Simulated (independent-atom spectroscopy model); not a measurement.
Calculated: refractive index n = 1 − δ + i β from Henke atomic scattering factors, independent atoms; the tables cover 30 eV to 30 keV.

The intended calculation: Ta₆Be₁₅Cu₈, density 9.193 g/cm³, photon energy 1253.6 eV.

Task: This was typed. What does the program do?

```yaml
formula: Ta8Be15Cu6
density: 9.193   # g/cm3
photon_energy: 1253.6   # eV
```

Result: It runs and returns δ = 7.020e-04, β = 2.266e-04. The atom counts were typed in reverse order, Ta₈Be₁₅Cu₆ for Ta₆Be₁₅Cu₈. The sound input gives δ = 7.396e-04 and β = 2.580e-04.
